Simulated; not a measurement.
Consider the following.

SmRh:
```
CELL_PARAMETERS angstrom
      3.41734     0.00000     0.00000
      0.00000     3.41734     0.00000
      0.00000     0.00000     3.41734
ATOMIC_POSITIONS crystal
  Sm 0.50000 0.50000 0.50000
  Rh 0.00000 0.00000 0.00000
```
The run is spin-polarised.

This is the PBEsol-relaxed structure.

Task: All from DFT-PBEsol with PAW potentials, unless another level is named. Estimate the Bader charges.

Result: Sm +1.08, Rh -1.08 e.

Space group Pm-3m (CsCl type). The workflow started from an entry of the Crystallography Open Database (COD). Whether it is the stable phase at ambient conditions was not checked. The PBEsol relaxation kept the symmetry of its start; its stability against distortions is not shown here. Spin order of the final state: Sm moments parallel to one another, with a small opposite moment on Rh, chosen from 4 collinear starts compared on coarse meshes (ties went to the first, and starts can fall back to one state), not a proven ground state. Caveat: open 4f shells can settle in a state that is not the lowest. No Hubbard U is applied. Spin–orbit coupling is left out wherever it is not named.

Potentials: the later of the program's two PAW sets.
